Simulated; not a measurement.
Input file for the program:

Input:
```yaml
crystal:
  lattice:
    - [-2.0897919651, 2.6610205336, 4.1281295322]
    - [2.0897919651, -2.6610205336, 4.1281295322]
    - [2.0897919651, 2.6610205336, -4.1281295322]
  atoms:
    - { symbol: Y, position: [0.701636124, 0.201636124, 0.5] }
    - { symbol: Y, position: [0.298363876, 0.798363876, 0.5] }
    - { symbol: Ga, position: [0.0, 0.0, 0.0] }
    - { symbol: Ni, position: [0.2671691357, 0.5, 0.7671691357] }
    - { symbol: Ni, position: [0.7328308643, 0.5, 0.2328308643] }
kpoints:
  mp_grid: { grid: [12, 12, 12] }
hamiltonian:
  xc: r2scan
  pseudopotentials: { kind: paw }
scf:
  occupations: { method: gaussian, width: 0.1 }
relax:
  f_tol: 0.01
  max_steps: 60
  cell: { stress_tol: 0.015 }
output: { eigenvalues: true }
```

Output (shortened):

```
Pseudopotential: Y, paw, valence charge 11
Pseudopotential: Ga, paw, valence charge 13
Pseudopotential: Ni, paw, valence charge 18
Functional definition: r2SCAN
Crystal: 5 atoms, lattice volume = 91.826 Å³
Basis set: ecut = 500 eV, 2329 PW (Γ), exchange–correlation on 160×160×160 points (64 copies of the dense FFT grid, shifted against one another)
Bands: 43, of which v1, the nominal top of the filled ones, is band 36 counted from 1 (35 counted from 0)
Symmetry: 8 space group operations
Space group: Immm (ITA 71), of the structure as read, at distance tolerance 4.5e-5 Å
k-points: 280 of 1728
SCF 1 converged in 11 iterations: F = -23203.119489 eV  dr2 = 8.53e-8
relax step   1: F+E_penalty+E_count = -23203.11948897 eV  Δ(F+E_penalty+E_count) = +0.000e0 eV  max|allowed force component| = 6.412e-3 eV/Å  Δτ_max = 0.0000 Å  P = -0.068 GPa  Ω = 91.826 Å³  (11 SCF iters, dr2 threshold 1.00e-7 eV, accepted)
Crystal: 5 atoms, lattice volume = 91.729 Å³
SCF 2 converged in 7 iterations: F = -23203.119628 eV  dr2 = 3.17e-8
relax step   2: F+E_penalty+E_count = -23203.11962809 eV  Δ(F+E_penalty+E_count) = -1.391e-4 eV  max|allowed force component| = 7.236e-3 eV/Å  Δτ_max = 0.0009 Å  P = +0.045 GPa  Ω = 91.729 Å³  energy of the carried Pulay correction = +5.659e-5 eV  (7 SCF …
Crystal: 5 atoms, lattice volume = 91.764 Å³
SCF 3 converged in 7 iterations: F = -23203.119629 eV  dr2 = 4.48e-9
relax step   3: F+E_penalty+E_count = -23203.11962944 eV  Δ(F+E_penalty+E_count) = -1.345e-6 eV  max|allowed force component| = 6.822e-3 eV/Å  Δτ_max = 0.0009 Å  P = +0.011 GPa  Ω = 91.764 Å³  energy of the carried Pulay correction = +3.525e-5 eV  (7 SCF …
Crystal: 5 atoms, lattice volume = 91.777 Å³
SCF 4 converged in 8 iterations: F = -23203.119626 eV  dr2 = 2.31e-10
relax step   4: F+E_penalty+E_count = -23203.11962613 eV  Δ(F+E_penalty+E_count) = +3.312e-6 eV  max|allowed force component| = 7.037e-3 eV/Å  Δτ_max = 0.0020 Å  P = -0.005 GPa  Ω = 91.777 Å³  energy of the carried Pulay correction = +2.775e-5 eV  (8 SCF …
Crystal: 5 atoms, lattice volume = 91.774 Å³
SCF 5 converged in 7 iterations: F = -23203.119638 eV  dr2 = 8.04e-10
relax step   5: F+E_penalty+E_count = -23203.11963780 eV  Δ(F+E_penalty+E_count) = -1.167e-5 eV  max|allowed force component| = 2.952e-3 eV/Å  Δτ_max = 0.0008 Å  P = +0.001 GPa  Ω = 91.774 Å³  energy of the carried Pulay correction = +2.945e-5 eV  (7 SCF …
Crystal: 5 atoms, lattice volume = 91.774 Å³
SCF 6 converged in 8 iterations: F = -23203.119604 eV  dr2 = 2.51e-12
relax step   6: F+E_penalty+E_count = -23203.11960399 eV  Δ(F+E_penalty+E_count) = +3.380e-5 eV  max|allowed force component| = 2.948e-3 eV/Å  Δτ_max = 0.0000 Å  P = +0.000 GPa  Ω = 91.774 Å³  stress off target by 1.39e-2 GPa  SCF on the basis re-selected at …
SCF converged after 8 iterations
Free energy (F): -23203.119604 eV
Harris-Foulkes:  -23203.119604 eV  (|F-HF|=1.82e-11)
Internal energy: -23203.104887 eV  (E = F + TS)
E sigma→0 (E₀):  -23203.112246 eV
Entropy (-TS):   -0.014717 eV (-2.943 meV/atom)
Fermi energy:    13.226404 eV
--- Per-component energies (eV) ---
  E_band       = -949.779346
  E_kinetic    = 1297.601148
  E_local      = -12091.383301  (includes V_loc(G=0)·N_el)
  E_nonlocal   = 1807.780250
  E_hartree    = 5191.966281
  E_xc         = -558.203386
  E_vxc        = -741.741268  (∫ρ·V_xc dr)
  E_paw        = -10978.428917  (= ΣΔE_a)
  E_vpaw       = -1651.532679  (= ΣTr[D̂ρ^β])
  E_aug_tail   = 0.000428  (compensation charges beyond the density's cutoff)
  E_vtau       = 45.563327  (kinetic-family band-sum trace: ∫τ·v_τ [+ j·A + Jᵃ·Aᵃ] dr)
  E_ewald      = -7870.876277
  E_core_change = -1.561114  (= ΣΔE_core)
  E_smearing   = -0.014717  (= −TS)
  E_closure    = 0.000000  (closes the sum)
  Σ components = -23203.119604   (vs F -23203.119604, Δ=0.00e0)
--- Forces (eV/Å), atoms counted from 1 ---
  atom   1  Y      0.00000000     0.00000000    -0.00294815
  atom   2  Y      0.00000000     0.00000000     0.00294815
  atom   3  Ga     0.00000000     0.00000000     0.00000000
  atom   4  Ni     0.00000000     0.00145786     0.00000000
  atom   5  Ni     0.00000000    -0.00145786     0.00000000
  max |Σ_I F_I| component: 4.34e-19 eV/Å
--- Stress (GPa, compression-positive) ---
       -0.006110       0.000000       0.000000
        0.000000      -0.006554       0.000000
        0.000000       0.000000       0.013866
  P = ⅓ Tr σ = 0.0004 GPa (0.004 kbar)
--- Band table (eV; the first three rows and the last of 280) ---
  k-point 0: bands = ["-93.4436", "-93.4366", "-52.4201", "-52.3642", "-52.3571", "-52.3545", "-52.3473", "-52.3450", "-30.7547", "-30.6583", "-10.3706", "-10.2247", "-10.1300", "-9.9687", "-9.9610", "-9.9267", "-1.5215", "-1.5042", "-1.5013", "-1.4887", …
  k-point 1: bands = ["-93.4435", "-93.4366", "-52.4194", "-52.3641", "-52.3572", "-52.3545", "-52.3474", "-52.3457", "-30.7521", "-30.6604", "-10.3578", "-10.2293", "-10.1280", "-9.9799", "-9.9640", "-9.9351", "-1.5207", "-1.5049", "-1.5020", "-1.4891", …
  k-point 2: bands = ["-93.4434", "-93.4368", "-52.4172", "-52.3639", "-52.3574", "-52.3543", "-52.3479", "-52.3476", "-30.7452", "-30.6660", "-10.3311", "-10.2428", "-10.1135", "-10.0487", "-9.9514", "-9.9393", "-1.5185", "-1.5069", "-1.5040", "-1.4902", …
  k-point 279: bands = ["-93.4435", "-93.4366", "-52.4201", "-52.3643", "-52.3571", "-52.3545", "-52.3473", "-52.3450", "-30.7257", "-30.6859", "-10.4203", "-10.3087", "-10.1658", "-9.9211", "-9.9202", "-9.8884", "-1.5228", "-1.5110", "-1.4999", "-1.4932", …
--- Relaxed structure (5 steps of the walk, 5 accepted, 1 SCFs on fresh bases) ---
  F+E_penalty+E_count = -23203.11960399 eV   max|allowed force component| = 2.948e-3 eV/Å   (the final SCF, on the basis selected at the relaxed cell)
  cell:  # Å, volume = 91.7736 Å³
    - [-2.0862018790650474, 2.663391637154548, 4.1292032820056]
    - [2.0862018790650474, -2.663391637154548, 4.1292032820056]
    - [2.0862018790650474, 2.663391637154548, -4.1292032820056]
  atoms:
    - { symbol: Y, position: [0.7015088011540676, 0.2015088011540676, 0.49999999999999994] }
    - { symbol: Y, position: [0.2984911988459324, 0.7984911988459324, 0.5] }
    - { symbol: Ga, position: [0.0, 0.0, 0.0] }
    - { symbol: Ni, position: [0.2669727097024073, 0.5, 0.7669727097024073] }
    - { symbol: Ni, position: [0.7330272902975928, 0.5, 0.23302729029759284] }
```

Cost: roughly 18 core-minutes on shared cores.

The first step of the workflow began from a Materials Project structure, measured or hypothetical; the Crystallography Open Database copy checked does not list it. Whether it is the stable phase at ambient conditions was not checked. The r²SCAN relaxation kept the symmetry of its start; its stability against distortions is not shown here. No spin polarisation was allowed. Scalar-relativistic: spin–orbit coupling is off unless named, which matters more the heavier the elements.

Potentials: the later of the program's two PAW sets.

The program is a plane-wave DFT code.
